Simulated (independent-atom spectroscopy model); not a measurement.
# ZrSi₂Cu: neutron scattering length density

Material: ZrSi₂Cu, density 5.59 g/cm³ (from a DFT-relaxed cell). Calculated from tabulated bound coherent scattering lengths (real part) and cross sections, with absorption scaled as 1/v; nuclear scattering only.

Input settings:

```yaml
task: "neutron"
elements: ["Zr", "Si", "Cu"]
counts: [1, 2, 1]
density: 5.59   # g/cm^3
wavelength: 4.75   # A
hydrogen: "none present"
```

Wavelength 4.75 Å.

* Scattering length density: 3.70 × 10⁻⁶ Å⁻²
* Critical q: 0.0136 Å⁻¹
* Absorption coefficient: 0.182 cm⁻¹
* Incoherent coefficient: 0.00922 cm⁻¹
* N × coherent cross section (no crystal structure): 0.291 cm⁻¹
* 1/e length, absorption and incoherent: 52.4 mm
* X-ray scattering length density at Cu Kα (rₑNΣf₁, Henke): 42.9 × 10⁻⁶ Å⁻²
